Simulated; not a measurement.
SnTe2 (R-3m), relaxed and computed with several functionals (plane waves, PAW).

| functional | a (Å) | c (Å) | V (Å³/atom) | ΔH_f (eV/atom) |
|---|---|---|---|---|
| PBE+D3(BJ) | 4.139 | 18.487 | 30.48 | -0.10 |
| LDA | 4.100 | 18.275 | 29.56 | -0.10 |
| r²SCAN+D4 | 4.165 | 19.211 | 32.07 | -0.13 |

Constructed cells (a structure type filled with these elements, in neither database checked): SnTe2, R-3m (Sn on 3a, Te on 6c). Weakly bound layers, chains or molecules computed without a dispersion correction, so cells and soft constants are ill determined: SnTe2, R-3m (Sn on 3a, Te on 6c) with LDA. All cells were relaxed under the symmetry of their starts (and spin orders); stability against distortions was not tested throughout. Scalar-relativistic: spin–orbit coupling is off unless named, which matters more the heavier the elements.

Potentials: the later of the program's two PAW sets.

The program is a plane-wave DFT code.

Formation energies count from the lowest solids of the elements computed at the same level, not from gases.
